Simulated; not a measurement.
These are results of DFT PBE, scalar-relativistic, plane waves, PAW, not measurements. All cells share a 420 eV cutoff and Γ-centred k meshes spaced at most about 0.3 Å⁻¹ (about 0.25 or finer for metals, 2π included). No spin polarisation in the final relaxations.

Each of these unrelaxed guesses is relaxed in cell and atoms within its symmetry. A guess keeps its type if space group and coordination stay and the shape of the cell changes little (axis ratios within about 15 %, angles within 6°); the volume may change.

1. Hf2MgO

```
Mg Hf O
1.0
     3.81002    0.00000    0.00000
     0.00000    3.81002    0.00000
     0.00000    0.00000    5.47069
Mg Hf O
1 2 1
Cartesian
  0.0000 0.0000 0.0000
  1.9050 1.9050 0.0000
  1.9050 1.9050 2.7353
  0.0000 0.0000 2.7353
```

2. Lu2Se3

```
Lu Se
1.0
     4.45063    0.00000    0.00000
    -2.22532    3.85436    0.00000
     0.00000    0.00000    7.94130
Lu Se
2 3
Direct
  0.00000 0.00000 0.50000
  0.00000 0.00000 0.00000
  0.53259 0.00000 0.50000
  0.00000 0.53259 0.50000
  0.46741 0.46741 0.50000
```

**Question.** Which keep their type?

**Answer.** Guess 1 keeps its type.

| guess | kept | start group | end group | V start (Å³/atom) | V end | b/a and c/a, end over start | nearest neighbours start | nearest neighbours end |
| --- | --- | --- | --- | --- | --- | --- | --- | --- |
| 1 | yes | P4/mmm | P4/mmm | 19.9 | 18.9 | 1.00, 1.12 | Hf 6, Mg 6, O 6 | Hf 6, Mg 6, O 6 |
| 2 | no | P-62m | P6/mmm | 27.2 | 36.8 | - | Lu 6/14, Se 6 | Lu 2/8, Se 6 |

Neighbours count within 15 % of an atom's shortest distance; end groups are read at 0.02 Å (0.05 Å in metals).

Spin–orbit coupling, which can matter for Hf, is left out. Cells relaxed within their symmetry can be saddle points.

In counts of neighbours, a slash parts the counts of unlike sites.

Cost: of two of the runs behind this (PBE cell relaxation; inputs of 4 to 5 atoms), the shorter took 1.7 min of wall time and the longer 1.8 min, on one thread of Arm Neoverse V2. Launch command: `dft run input.yaml --threads 1 --pin off --max-ram 2560MiB --backend cpu --events-out ev --progress --plain --runs-dir out`. The hosts were shared with other jobs. The program was a development build.
